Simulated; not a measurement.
Data:

TiO2:
```
TiO2
1.0
   -1.86968     1.86968     4.72741
    1.86968    -1.86968     4.72741
    1.86968     1.86968    -4.72741
Ti O
2 4
Direct
  0.75000   0.25000   0.50000
  0.00000   0.00000   0.00000
  0.95799   0.45799   0.50000
  0.79201   0.79201   0.00000
  0.54201   0.04201   0.50000
  0.20799   0.20799   0.00000
```

This is the LDA-relaxed structure.

**Question.** All from DFT-LDA with PAW potentials, unless another level is named. Predict the static dielectric constant ε0 (ions relaxed, cell fixed).

**Answer.** 53.4 (xx = yy), 27.4 (zz).

**Question.** Give the Born charges (a third of the trace).

**Answer.** Ti +6.28, O -3.14 e.

Space group I4_1/amd (anatase). The cell was relaxed with LDA under the symmetry of its start; of distortions, only those at the zone centre were tested. The run is not spin-polarised.

Potentials: the later of the program's two PAW sets.
